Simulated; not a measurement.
KF (CsCl type, Pm-3m), PBEsol (plane waves, PAW): ε∞ = 2.22, cell volume 32.05 Å³. Infrared-active transverse modes:

```tsv
ω_TO (cm⁻¹)	oscillator strength S_xx (e²/amu)
146.4	0.1093
```

Question: Compute the static dielectric constant.

Answer: Each mode adds (4.921e7/V) S/ω²: 7.83. So ε0 = 10.0.

Question: What LO frequency does the Lyddane–Sachs–Teller relation give?

Answer: ω_LO = ω_TO √(ε0/ε∞) = 311 cm⁻¹.

The first step of the workflow began from a Materials Project structure, measured or hypothetical; the Crystallography Open Database copy checked does not list it. It is not the phase usual at ambient conditions (space group No. 225). Symmetry was held in the PBEsol relaxation; phonons on a q-mesh show no instability.

Potentials: the later of the program's two PAW sets.
